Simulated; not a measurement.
Co3Mo:
```
CELL_PARAMETERS angstrom
      4.13227     0.00000     0.00000
      0.00000     5.11909     0.00000
      0.00000     0.00000     8.71659
ATOMIC_POSITIONS crystal
  Co 0.25000 0.75458 0.91878
  Co 0.75000 0.24542 0.08122
  Co 0.75000 0.50000 0.33907
  Co 0.25000 0.50000 0.66093
  Co 0.25000 0.24542 0.91878
  Co 0.75000 0.75458 0.08122
  Mo 0.25000 0.50000 0.16843
  Mo 0.75000 0.50000 0.83157
  Co 0.25000 0.25458 0.41878
  Co 0.75000 0.74542 0.58122
  Co 0.75000 0.00000 0.83907
  Co 0.25000 0.00000 0.16093
  Co 0.25000 0.74542 0.41878
  Co 0.75000 0.25458 0.58122
  Mo 0.25000 0.00000 0.66843
  Mo 0.75000 0.00000 0.33157
```
The run is spin-polarised; directions of the spins, atom by atom: ↑ ↑ ↓ ↓ ↑ ↑ 0 0 ↓ ↓ ↑ ↑ ↓ ↓ 0 0.

Relaxed with r²SCAN.

Q: Give the Bader charges and basin volumes of the independent atoms, plane-wave PAW r²SCAN.

A: 

```
atom  Bader charge (e)  Bader volume (Å³)
----  ----------------  -----------------
Co1              -0.22               11.0
Co3              -0.22               11.0
Mo7              +0.65               13.0
```

Space group Cmcm. The first step of the workflow began from a Materials Project structure, measured or hypothetical; the Crystallography Open Database files this formula in space group No. 194, but the cells were not matched. Whether it is the stable phase at ambient conditions was not checked. The cell lies within 0.15 Å of space group P6_3/mmc, so the lower symmetry may be a remainder of the relaxation or due to the spin order. Symmetry was held in the r²SCAN relaxation, as lowered by the spin order; whether a distortion lowers the energy is not shown. Spin order of the final state: antiferromagnetic, chosen from 4 collinear starts compared on coarse meshes (ties went to the first, and starts can fall back to one state), not a proven ground state. Other orbital occupations within this spin state were not tried.

Potentials: the later of the program's two PAW sets.
